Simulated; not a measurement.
The relaxed structure here is a generated cell of Al: the first start was made by placing the elements on the sites of a structure type, and the end was not matched to a known phase here, so it may be hypothetical. Known forms of Al include space group No. 225.

One stationary structure of Al. Space group P4₃2₁2 (No. 96). Level of theory: PBE (plane waves to 420 eV, PAW, scalar-relativistic).

```cif
data_Al12
_chemical_formula_sum 'Al12'
_space_group_name_H-M_alt 'P 1'
_space_group_IT_number 1
_cell_length_a 5.11436
_cell_length_b 5.11436
_cell_length_c 8.25751
_cell_angle_alpha 90.000
_cell_angle_beta 90.000
_cell_angle_gamma 90.000
loop_
_space_group_symop_operation_xyz
  'x, y, z'
loop_
_atom_site_label
_atom_site_type_symbol
_atom_site_fract_x
_atom_site_fract_y
_atom_site_fract_z
_atom_site_occupancy
Al1 Al 0.14227 0.14227 0.00000 1
Al2 Al 0.64227 0.35773 0.25000 1
Al3 Al 0.35773 0.64227 0.75000 1
Al4 Al 0.85773 0.85773 0.50000 1
Al5 Al 0.13738 0.25821 0.33809 1
Al6 Al 0.63738 0.24179 0.91191 1
Al7 Al 0.36262 0.75821 0.41191 1
Al8 Al 0.86262 0.74179 0.83809 1
Al9 Al 0.74179 0.86262 0.16191 1
Al10 Al 0.24179 0.63738 0.08809 1
Al11 Al 0.75821 0.36262 0.58809 1
Al12 Al 0.25821 0.13738 0.66191 1
```

For Al, the volume per atom is 18.00 Å³ and the band gap is zero (metallic). The density of states at the Fermi level is about 0.38 states/eV/atom (0.05 eV Fermi–Dirac broadening, 8×8×5 k-mesh) and the shortest distances is Al–Al 2.68 Å. The k-mesh is 8×8×5.

Band energies at high-symmetry points (eV from the Fermi level; labels of this space group; no spin-orbit coupling), from −5 eV up to 1.1 eV:

```csv
point,energies
Γ,-4.46 -3.21 -3.21 -3.17 -3.12 -2.84 -2.73 -2.19 -2.19 -2.08 -2.01 0.25 0.27 0.27 0.70
X,-3.76 -3.76 -3.43 -3.43 -2.15 -2.15 -1.64 -1.64 -1.48 -1.48 -1.12 -1.12 -0.74 -0.74 -0.38 -0.38
M,0.20 0.20 0.35 0.35 0.54 0.54 0.88 0.88
Z,-4.95 -4.95 -4.73 -4.73 -4.29 -4.29 -3.65 -3.65 -1.07 -1.07 -0.65 -0.65 0.04 0.04 0.10 0.10 0.77 0.77 0.86 0.86
R,-4.55 -4.55 -4.42 -4.42 -3.32 -3.32 -3.08 -3.08 -2.87 -2.87 -2.74 -2.74 0.53 0.53 0.54 0.54
A,-3.25 -3.25 -3.25 -3.25 -2.68 -2.68 -2.68 -2.68
```

No spin polarisation in the result.

The run could not lose the symmetry of its start, so the end can be a saddle point.
